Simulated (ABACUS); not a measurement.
Input and output of a self-consistent single point for CsPbBr₃ (Pm-3m, 5 atoms in the cell; from Materials Project mp-600089, changed as shown) (ABACUS).

All values come from this method and carry its errors: ABACUS with PBE, numerical atomic orbitals DZP (confined pseudo-atomic orbitals with Gaussian additions; energy shift 0.01 Ry), PseudoDojo 0.5 standard norm-conserving PBE (tails mended) pseudopotentials.

The change in words: lattice scaled by 1.02. Reference geometry (Pm-3m):
```
CsPbBr3
1.0
    5.94149     0.00000     0.00000
    0.00000     5.94149     0.00000
    0.00000     0.00000     5.94149
Cs Pb Br
1 1 3
Direct
  0.00000   0.00000   0.00000
  0.50000   0.50000   0.50000
  0.50000   0.50000   0.00000
  0.00000   0.50000   0.50000
  0.50000   0.00000   0.50000
```

Reference input (self-consistent single point, DFT, PBE, numerical atomic orbitals DZP (confined pseudo-atomic orbitals with Gaussian additions; energy shift 0.01 Ry), PseudoDojo 0.5 standard norm-conserving PBE (tails mended) pseudopotentials): basis = DZP numerical atomic orbitals, energy shift 0.01 Ry; KPT = Gamma 4 4 4 0 0 0; basis_type = lcao; dft_functional = PBE; ecutwfc = 100 Ry; smearing_method = fixed; potentials = PseudoDojo 0.5 standard norm-conserving PBE (tails mended); symmetry = 1; symmetry_prec = 1e-05; ks_solver = scalapack_gvx; scf_nmax = 100; scf_thr = 1.0e-07. This run's input differs from it in these lines:

```diff
@@ -34,5 +34,5 @@
 LATTICE_VECTORS
-   5.9414920000    0.0000000000    0.0000000000
-   0.0000000000    5.9414920000    0.0000000000
-   0.0000000000    0.0000000000    5.9414920000
+   6.0603220000    0.0000000000    0.0000000000
+   0.0000000000    6.0603220000    0.0000000000
+   0.0000000000    0.0000000000    6.0603220000
 
@@ -49,3 +49,3 @@
 1
-   2.9707460000    2.9707460000    2.9707460000
+   3.0301610000    3.0301610000    3.0301610000
 
@@ -54,5 +54,5 @@
 3
-   2.9707460000    2.9707460000    0.0000000000
-   0.0000000000    2.9707460000    2.9707460000
-   2.9707460000    0.0000000000    2.9707460000
+   3.0301610000    3.0301610000    0.0000000000
+   0.0000000000    3.0301610000    3.0301610000
+   3.0301610000    0.0000000000    3.0301610000
 # file: KPT
```

Output, abridged:

```
 SELF-CONSISTENT
 -------------------------------------------

                  longest orb rcut (Bohr) = 11.3
   longest nonlocal projector rcut (Bohr) = 2.58
                     search radius (Bohr) = 27.8

                          real space grid = [ 75, 75, 75 ]
                                 init_chg = atomic

 LCAO ALGORITHM --------------- ION=   1  ELEC=   1--------------------------------

 Density error is 0.0657650692744
 E_KohnSham     -281.2195130731      -3826.1877665801
 E_Fermi        0.1760405357         2.3951543644

 LCAO ALGORITHM --------------- ION=   1  ELEC=   2--------------------------------

   [... lines left out ...]

   [... 5 blocks of this kind left out ...]

 LCAO ALGORITHM --------------- ION=   1  ELEC=   8--------------------------------

 Density error is 5.70298413454e-07
 E_KohnSham     -281.2762511814      -3826.9597281456
 E_Fermi        0.2081202541         2.8316213243

 LCAO ALGORITHM --------------- ION=   1  ELEC=   9--------------------------------

 Density error is 6.99746789994e-08
 E_KohnSham     -281.2762511814      -3826.9597281456
 E_KS(sigma->0) -281.2762511814      -3826.9597281456
 E_entropy(-TS) 0.0000000000         0.0000000000
 E_Fermi        0.2081199980         2.8316178399
 charge density convergence is achieved
 final etot is -3826.9597281 eV
 EFERMI = 2.8316178399 eV

 STATE ENERGY(eV) AND OCCUPATIONS    NSPIN == 1
   [... 29 lines left out ...]

 TOTAL-FORCE (eV/Angstrom)
                       Cs1         0.0000000000         0.0000000000         0.0000000000
                       Pb1         0.0000000000         0.0000000000         0.0000000000
                       Br1         0.0000000000         0.0000000000         0.0000000000
                       Br2         0.0000000000         0.0000000000         0.0000000000
                       Br3         0.0000000000         0.0000000000         0.0000000000

 TOTAL-STRESS (KBAR)
       -19.0761935527        -0.0000000000        -0.0000000000
        -0.0000000000       -19.0761935527         0.0000000000
        -0.0000000000         0.0000000000       -19.0761935527
 TOTAL-PRESSURE: -19.076194 KBAR

 --------------------------------------------
 !FINAL_ETOT_IS -3826.9597281456262863 eV
 --------------------------------------------
```

The run converged in 9 iterations. Against the reference run the free energy rises by 21.2 meV/atom, the pressure goes from -0.67 to -1.91 GPa and the gap on the mesh goes from 1.616 to 1.793 eV.

Spin-orbit coupling is left out, which matters for bands and gaps with elements this heavy. The atom-centred basis is finite, which shifts total energies, pressures and gaps against plane waves. The structure comes from a collection of computed structures, made at another level of theory; the collection holds predicted forms beside known ones. Its lattice was then scaled.

Cost on one core: very roughly 30 core-seconds.

The atomic orbitals were generated for these runs; they are not ABACUS's published sets and were checked against plane waves on a few crystals only.

“Tails mended”: in these copies of the files the far tail of each local potential was reset to the Coulomb form.
